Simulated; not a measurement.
# CoSi2 and its competing phases

All numbers below come from DFT PBE, scalar-relativistic, plane waves, PAW. Settings: cutoff 420 eV, Γ-centred meshes spaced at most about 0.3 Å⁻¹, and about 0.25 Å⁻¹ or finer for metals (2π included), Gaussian smearing. No spin polarisation.

The zero of energy is the elements' standard structures at the same level; no fitted shifts are applied.

Temperature and zero-point effects are left out.

The competitors are the elements and 5 reference phases of this chemical system (from databases or known types: Co2Si, Co3Si, CoSi, CoSi2, CoSi3), relaxed at the same level; other known phases may be missing.

The candidate was reached from: random cell.

```xyz
6
Lattice="3.9384 0.0000 0.0000 -1.9692 3.4108 0.0000 0.0000 0.0000 7.1892" Properties=species:S:1:pos:R:3 pbc="T T T"
Co    0.0000    2.2738    0.2251
Co    1.9692    1.1369    6.9641
Si    0.0000    0.0000    3.5946
Si    0.0000    2.2738    2.3833
Si    1.9692    1.1369    4.8058
Si    0.0000    0.0000    0.0000
```

Q: Where does it stand against these competitors?

A: Not the lowest form: another structure of the same formula lies lower. Its formation energy is 0.190 eV/atom. The lowest competing phase at this composition is this:

```
phase      space group             source  share of atoms  ΔE_f (eV/atom)
CoSi2  Fm-3m (No. 225)  Materials Project          1.0000          -0.468
```

The candidate lies 0.66 eV/atom above this phase. The candidate matches no cell in the subsets of the Crystallography Open Database and the Materials Project at hand. A phase this far over the hull is unlikely to be made.
